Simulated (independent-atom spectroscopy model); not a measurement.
Simulated ion backscattering from a thin film (Rutherford cross sections with L'Ecuyer screening, mean atomic weights, no energy loss or resonances); ideal resolution, and atoms about as light as the ion give no peak. Conditions: 1 MeV ⁴He ions, scattering angle 150°.

Task: Every element of the compound shows at least one peak. Which elements are present, and in what ratio?

```csv
energy (keV),relative intensity
775,100.0
807,61.4
```

In this model the signal per atom, relative to the largest, is 0.815 for the peak at 775, 1.00 for the peak at 807.

Result: GaNi₂. Assignments: 775 Ni, 807 Ga. Intensity over signal per atom gives Ni 100.0/0.815 ≈ 120, Ga 61.4/1.00 ≈ 61, in the ratio 2 : 1.
